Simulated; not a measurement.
An input for a plane-wave PAW code:

```yaml
crystal:
  lattice:
    - [-1.6803927405, 1.6803927405, 4.1599420108]
    - [1.6803927405, -1.6803927405, 4.1599420108]
    - [1.6803927405, 1.6803927405, -4.1599420108]
  atoms:
    - { symbol: Pa, position: [0.0, 0.0, 0.0], spin: 0.05 }
    - { symbol: Ni, position: [0.6724609275, 0.6724609275, 0.0], spin: 0.05 }
    - { symbol: Ni, position: [0.3275390725, 0.3275390725, 0.0], spin: 0.05 }
basis:
  ecutwfc: 420
  ecutrho_ratio: 4
kpoints:
  mp_grid: { grid: [14, 14, 14] }
  band_path:
    path:
      - [[0.0, 0.0, 0.0], [0.0, 0.0, 0.5], [0.25, 0.25, 0.25], [0.0, 0.5, 0.0], [0.0, 0.0, 0.0], [0.5, 0.5, -0.5], [0.29079313, 0.70920687, -0.29079313]]
      - [[-0.29079313, 0.29079313, 0.29079313], [0.0, 0.0, 0.0]]
      - [[0.0, 0.0, 0.5], [-0.08158626, 0.08158626, 0.5]]
      - [[0.5, 0.5, -0.08158626], [0.5, 0.5, -0.5]]
    npoints: 14
hamiltonian:
  xc: pbesol
scf:
  occupations: { method: gaussian, width: 0.05 }
  lower_state_search: "off"
  n_extra_bands: 22
output:
  forces: true
  stress: true
  eigenvalues: true
  populations: true
  hubbard: { sites: [{ species: Pa, l: f }] }
  dos: { projected: true, de: 0.02, nscf_kmesh: { grid: [21, 21, 21] } }
  bader: false
magnetization:
  spin_polarized: true
checkpoint:
  read: start.run
```

The folder start.run holds the converged state of an earlier run on the same cell; the run starts from that state's density and uses only the symmetry operations that the state has.

The start was a prototype's sites filled with these elements, not a measured cell.

Q: Predict the main results.

A: Pressure 0.0 GPa, gap on the mesh zero (metallic), no spin moment left (PBEsol, scalar-relativistic).

The output:

```
scf.n_extra_bands = 22 over 25 filled bands (N_el = 49.0): the run solves 47 bands
Pseudopotentials: kind: paw
Pseudopotential: Pa, paw, valence charge 13, recommended cutoff 420 eV (normal), Pa.paw
Pseudopotential: Ni, paw, valence charge 18, recommended cutoff 420 eV (normal), Ni.paw
Crystal: 3 atoms, lattice volume = 46.986 Å³
Basis set: ecut = 420 eV, 905 PW (Γ), FFT grids on a1+a3, a2+a3, a3, exchange–correlation on 48×48×72 points (8 copies of the dense FFT grid, shifted against one another)
Bands: 47, of which v1, the nominal top of the filled ones, is band 25 counted from 1 (24 counted from 0)
Symmetry: 16 space group operations
Space group: I4/mmm (ITA 139), of the structure as read, at distance tolerance 3.6e-5 Å
Magnetic group: BNS 139.531 (UNI 1191), of the structure as read, at distance tolerance 3.6e-5 Å
k-points: 244 of 2744
Initial density: read from a saved state, or passed on in memory by an earlier SCF of this step, an earlier step, the calling program or the single point that the run made first
Starting moments: Σ|m| = 0.15 μB on 3 of 3 sites; this step starts from the density that it was given
Initial wavefunctions: pseudopotential atomic-orbital guess
Functional: x = pbesol(κ = 0.804, μ = 0.12346), c = pbesol(β = 0.046)
iter 1 solved again at ethr=5.18e-8 eV; its pass at ethr=3.10e-3 eV (dr2=2.54e-5 eV) is discarded
```

SCF trace (energy estimate counted from the last row):
```
iteration  ΔE (eV)  density residual (eV)  M (μB)
        1    0.000               4.73e-10   0.000
        2    0.000                1.73e-9   0.000
```

```
SCF 1 converged in 2 iterations: F = -25077.456871 eV  dr2 = 1.73e-9
NSCF: frozen V_eff on 130 k-points
NSCF: frozen V_eff on 726 k-points
SCF converged after 2 iterations
Magnetization: 0.0000 μB (24.5000 up, 24.5000 down)
Absolute magnetization: 0.0000 μB (∫|ρ↑−ρ↓|, with the PAW one-centre terms)
Per-site moments (μB) at R_I (Å): [(0.00000, 1.12410), (0.00000, 1.11544), (0.00000, 1.11544)]
Free energy (F): -25077.456871 eV
E sigma→0 (E₀):  -25077.455135 eV
Entropy (-TS):   -0.003472 eV (-1.157 meV/atom)
Fermi energy:    19.145441 eV
--- Per-component energies (eV) ---
  E_band       = -493.567368
  E_kinetic    = 821.639332
  E_local      = -8345.453499  (includes V_loc(G=0)·N_el)
  E_nonlocal   = 1465.068264
  E_hartree    = 3560.018806
  E_xc         = -405.240476
  E_vxc        = -400.331578  (∫ρ·V_xc dr)
  E_paw        = -15472.657394  (= ΣΔE_a)
  E_vpaw       = -1154.533175  (= ΣTr[D̂ρ^β])
  E_aug_tail   = 0.001112  (compensation charges beyond the density's cutoff)
  E_ewald      = -6701.381885
  E_core_change = 0.552340  (= ΣΔE_core)
  E_smearing   = -0.003472  (= −TS)
--- Forces (eV/Å), atoms counted from 1 ---
  atom   1  Pa     0.00000000     0.00000000     0.00000000
  atom   2  Ni     0.00000000     0.00000000     0.00335376
  atom   3  Ni     0.00000000     0.00000000    -0.00335376
--- Stress (GPa, compression-positive) ---
       -0.016083       0.000000       0.000000
        0.000000      -0.016083       0.000000
        0.000000       0.000000       0.031753
  P = ⅓ Tr σ = -0.0001 GPa (-0.001 kbar)
--- Band table (eV; the first three rows and the last of 488) ---
  k-point 0 ↑: bands = ["-83.9604", "-83.9525", "-44.5555", "-44.5295", "-44.5033", "-44.5033", "-44.4737", "-44.4737", "-22.7466", "0.4778", "1.4745", "1.4745", "11.8380", "15.5962", "15.7829", "15.9602", "16.5414", "17.0797", "17.0797", "17.1323", "17.1323", "17.1577", "17.5311", "17.9071", "19.1036", "19.7744", "20.1636", "20.1636", "20.2889", "20.9180", "20.9180", "20.9650", "21.1288", "21.1288", "25.4469", "26.2944", "30.2545", "32.2562", "32.3543", "32.3543", "32.6741", "33.9082", "33.9082", "34.6859", "39.2850", "39.2850", "40.3218"]
  k-point 1 ↑: bands = ["-83.9602", "-83.9527", "-44.5554", "-44.5306", "-44.5037", "-44.5010", "-44.4753", "-44.4736", "-22.7345", "0.4999", "1.3582", "1.3821", "12.0925", "15.6049", "15.8115", "16.1128", "16.5631", "16.8859", "17.0292", "17.0716", "17.1590", "17.1638", "17.6108", "18.0483", "18.9847", "19.7582", "20.1792", "20.1915", "20.1958", "20.5696", "20.8782", "21.0169", "21.0727", "21.6761", "25.7224", "25.7439", "30.4522", "31.4876", "31.6619", "32.4110", "32.6888", "33.9498", "34.8111", "35.9576", "38.6355", "38.6938", "40.9407"]
  k-point 2 ↑: bands = ["-83.9597", "-83.9531", "-44.5550", "-44.5328", "-44.5046", "-44.4954", "-44.4799", "-44.4735", "-22.7004", "0.5602", "1.0624", "1.1339", "12.7574", "15.6341", "15.8650", "16.4472", "16.4898", "16.6338", "16.8245", "17.0510", "17.1904", "17.2355", "17.7304", "18.3900", "18.8057", "19.7439", "19.8766", "20.1655", "20.2720", "20.4237", "20.8300", "20.9797", "21.3453", "22.0713", "24.4258", "26.3678", "30.5892", "30.8703", "31.3434", "32.5099", "32.5391", "34.2395", "35.6389", "36.4741", "37.8229", "38.4787", "40.5276"]
  k-point 243 ↓: bands = ["-83.9597", "-83.9533", "-44.5436", "-44.5419", "-44.5045", "-44.5045", "-44.4726", "-44.4726", "-22.7377", "0.1901", "1.4779", "1.4779", "14.0825", "14.7886", "15.3860", "15.6907", "16.4970", "16.5749", "16.5749", "17.0372", "17.1054", "17.1054", "17.5956", "18.0395", "19.7222", "19.8746", "20.1758", "20.1758", "20.2040", "20.5721", "20.5721", "20.9703", "23.5034", "24.2573", "24.2573", "26.2260", "27.0756", "27.0756", "31.4681", "31.6008", "32.9739", "34.2056", "34.2178", "36.7714", "36.7714", "36.8700", "36.8700"]
--- Löwdin populations: 3 sites ---
  site symbol       q [e]    m [muB]
     0     Pa     13.9153     0.0000
     1     Ni     17.4476     0.0000
     2     Ni     17.4476     0.0000
--- Occupation matrices: 1 shell (Löwdin-built; ε = 2.00e-2, provisional) ---
  Pa0 f_5F up     Tr n = 0.8445  λ = 0.098 0.099 0.099 0.129 0.129 0.142 0.149
  Pa0 f_5F dn     Tr n = 0.8445  λ = 0.098 0.099 0.099 0.129 0.129 0.142 0.149
```

Scalar-relativistic only: spin–orbit splittings of the heavy atoms' levels are missing. The starting moments died out; a magnetic state reached from other starts isn't excluded.

Cost: the run behind this (3 atoms in its input, 2 SCF iterations) needed 52 s on 4 threads (processor not recorded). The program was a development build.
